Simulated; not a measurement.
Values for one crystal, relaxed and computed with DFT-r²SCAN with PAW potentials; other levels are named.

| Property | Value |
|---|---|
| Volume per atom | 21.10 Å³ |
| Band gap | 2.17 eV (direct) |
| Hole effective mass with spin–orbit coupling | 0.26, 0.26, 0.65 mₑ (principal values) |
| Hole effective mass, band 2 of 2 at the edge | 0.14 along x, 0.66 along z (mₑ) |
| Pressure derivative B′ | 4.4 |
| Electron effective mass with spin–orbit coupling | 0.16 mₑ (isotropic) |
| Electron effective mass | 0.16 mₑ (isotropic) |

Q: Which compound is it?
A. MnS, nearly rock salt
B. ZnS, R3m (Pearson symbol hR6)
C. Zn2SeS, P-4m2 (Zn on 2g, Se on 1d, S on 1b)
D. ZnSiP2, chalcopyrite

A: C, Zn2SeS, P-4m2 (Zn on 2g, Se on 1d, S on 1b)

The workflow started from a Materials Project entry (that database holds measured and hypothetical structures alike); the Crystallography Open Database copy checked does not list it. Its standing as an ambient phase is unchecked. The r²SCAN relaxation kept the symmetry of its start; its stability against distortions is not shown here. Scalar-relativistic: spin–orbit coupling is off unless named, which matters more the heavier the elements.

Potentials: the later of the program's two PAW sets.
